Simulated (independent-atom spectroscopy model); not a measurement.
Calculated: refractive index n = 1 − δ + i β from Henke atomic scattering factors, independent atoms; the tables cover 30 eV to 30 keV.

The intended calculation: Na₂FeBAsO₇, density 2.927 g/cm³, photon energy 5414.7 eV.

Task: This was typed. What does the program do?

```yaml
formula: Na7FeBAsO2
density: 2.927   # g/cm3
photon_energy: 5414.7   # eV
```

Result: It runs and returns δ = 1.949e-05, β = 6.082e-07. The atom counts were typed in reverse order, Na₇FeBAsO₂ for Na₂FeBAsO₇. The sound input gives δ = 1.960e-05 and β = 5.471e-07.
